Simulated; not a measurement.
## RaSi₃ (AuCu3-type structure)

The computed numbers are results of PBE, scalar-relativistic (no spin polarisation) in a plane-wave PAW code at 600 eV, Γ-centred 8×8×8 mesh, 0.05 eV Gaussian smearing. The datasets are the program's generated set soft_2.

```xyz
4
Lattice="4.6218 0.0000 0.0000 0.0000 4.6218 0.0000 0.0000 0.0000 4.6218" Properties=species:S:1:pos:R:3 pbc="T T T"
Ra    0.0000    0.0000    0.0000
Si    0.0000    2.3109    2.3109
Si    2.3109    2.3109    0.0000
Si    2.3109    0.0000    2.3109
```

The cell came from substitution into a structure type; whether the compound takes it is for experiment to say.

The cell has space group Pm-3m (read at 0.01 Å). In it the stress is 0.01, 0.01, 0.01, 0.00, 0.00, 0.00 GPa and the largest force component 0.000 eV/Å. Each change below starts from this cell, without further relaxation. Stress is in GPa, positive in compression, in the order xx, yy, zz, yz, xz, xy; energies are counted from the cell above and are free energies with the smearing's entropy, which match forces and stress in a metal.

Q: What happens when atom 3 (Si) is moved by 0.05 Å along z?

A: The energy changes by -6.6 meV per cell, and the force on it along the shift is 0.264 eV/Å (−F/u = -5.28 eV/Å²). Stress: 0.00, 0.00, 0.06, 0.00, 0.00, 0.00.
```
atom  Fx (eV/Å)     Fy      Fz
 Ra1      0.000  0.000  -0.030
 Si2      0.000  0.000  -0.117
 Si3      0.000  0.000   0.264
 Si4      0.000  0.000  -0.117
```

Q: What happens when atom 2 (Si) is moved by 0.02 Å along y?

A: The energy changes by 0.4 meV per cell, and the force on it along the shift is -0.0410 eV/Å (−F/u = 2.05 eV/Å²). Stress: 0.01, 0.01, 0.02, 0.00, 0.00, 0.00.
```tsv
atom	Fx (eV/Å)	Fy	Fz
Ra1	0.000	0.082	0.000
Si2	0.000	-0.041	0.000
Si3	0.000	0.007	0.000
Si4	0.000	-0.047	0.000
```

Q: What stress follows from an engineering strain of 1 % in xx, atoms carried along?

A: -0.87, -0.22, -0.22, 0.00, 0.00, 0.00 GPa; the energy changes by 2.7 meV per cell.
The change of the stress over the strain gives a clamped-atom stiffness of about 88 GPa for this component, a secant value that lies under the elastic constant in tension and over it in compression, by several per cent for each per cent of strain.
In a harmonic crystal the energy would rise by V(½Cε² − σ₀ε), with σ₀ the stress of the unstrained cell, = 2.6 meV, which matches.

Q: What stress follows from an engineering strain of 2 % in zz, atoms carried along?

A: -0.44, -0.44, -1.69, 0.00, 0.00, 0.00 GPa; the energy changes by 10.6 meV per cell.
The change of the stress over the strain gives a clamped-atom stiffness of about 85 GPa for this component, a secant value that lies under the elastic constant in tension and over it in compression, by several per cent for each per cent of strain.
In a harmonic crystal the energy would rise by V(½Cε² − σ₀ε), with σ₀ the stress of the unstrained cell, = 10.4 meV, which matches.

Q: All atoms and the cell are disturbed at random:
```xyz
4
Lattice="4.5216 -0.0054 0.0223 -0.0054 4.5809 0.0253 0.0223 0.0253 4.6706" Properties=species:S:1:pos:R:3 pbc="T T T"
Ra   -0.0030    0.0183   -0.0005
Si    0.0467    2.2822    2.3657
Si    2.2653    2.2811    0.0092
Si    2.2296    0.0192    2.3438
```
Give the energy change, the stress and the forces.

A: 16.7 meV per cell; stress 2.12, 1.17, -0.08, -0.35, -0.32, 0.08 GPa.
| atom | Fx (eV/Å) | Fy | Fz |
| --- | --- | --- | --- |
| Ra1 | -0.136 | -0.272 | 0.099 |
| Si2 | 0.272 | 0.094 | -0.017 |
| Si3 | -0.125 | 0.075 | -0.116 |
| Si4 | -0.010 | 0.103 | 0.035 |

Q: All atoms and the cell are disturbed at random:
```xyz
4
Lattice="4.6299 0.0609 -0.0047 0.0609 4.5989 -0.0024 -0.0047 -0.0024 4.5862" Properties=species:S:1:pos:R:3 pbc="T T T"
Ra   -0.1413   -0.0761    0.1840
Si    0.0515    2.2808    2.2651
Si    2.5193    2.2975   -0.1195
Si    2.2566    0.1552    2.2495
```
Give the energy change, the stress and the forces.

A: 287.8 meV per cell; stress 0.95, 2.94, 1.59, -0.05, 0.24, -0.63 GPa.
```
atom  Fx (eV/Å)      Fy      Fz
 Ra1      1.490   0.152  -1.601
 Si2     -0.005  -0.577   1.087
 Si3     -0.955  -0.338  -0.542
 Si4     -0.530   0.763   1.057
```

These numbers lack spin–orbit coupling. A displaced or strained copy of the relaxed cell lay 1.7 meV/atom lower, so the structure isn't a true minimum at this level, unless the mesh, which matters in a metal, makes it so.

Cost: 7 timed runs behind this (PBE single point; inputs of 4 atoms) took 12 to 63 s of wall time each (median 27 s), on 2 threads (processor not recorded). The program was a development build.
